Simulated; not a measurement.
PbS (rock salt)

```
PbS
1.0
    0.00000     2.92284     2.92284
    2.92284     0.00000     2.92284
    2.92284     2.92284     0.00000
Pb S
1 1
Direct
  0.00000   0.00000   0.00000
  0.50000   0.50000   0.50000
```

Level of theory: LDA (plane waves to 420 eV, PAW, scalar-relativistic). Harmonic phonons by density-functional perturbation theory on a 14×14×14 k mesh, in cm⁻¹; i marks imaginary ones, q is in fractions of the reciprocal vectors of the cell shown, and the three acoustic modes at Γ are left out. The non-analytic (LO-TO) term is not included, so polar modes at Γ have their transverse values. The program warned that its band solver left a few bands short of their tolerance. PbS was relaxed with its symmetry unable to fall. Spin-orbit coupling is left out, though Pb is heavy. The relaxation of PbS began in Pnma and ended in this group.

Task: Is the structure dynamically stable at Γ, L = (0.5, 0.0, 0.0), X = (0.5, 0.5, 0.0)?

Result: No imaginary mode at these points (lowest 42 cm⁻¹ at X = (0.5, 0.5, 0.0)); other wave vectors were not tested.

Task: List the wavenumbers at Γ, L = (0.5, 0.0, 0.0), X = (0.5, 0.5, 0.0), with degeneracies.

Result: 
```tsv
q	wavenumbers (cm⁻¹)
Γ	76 (×3)
L = (0.5, 0.0, 0.0)	56 (×2), 109, 204 (×2), 238
X = (0.5, 0.5, 0.0)	42 (×2), 62, 110 (×2), 115
```
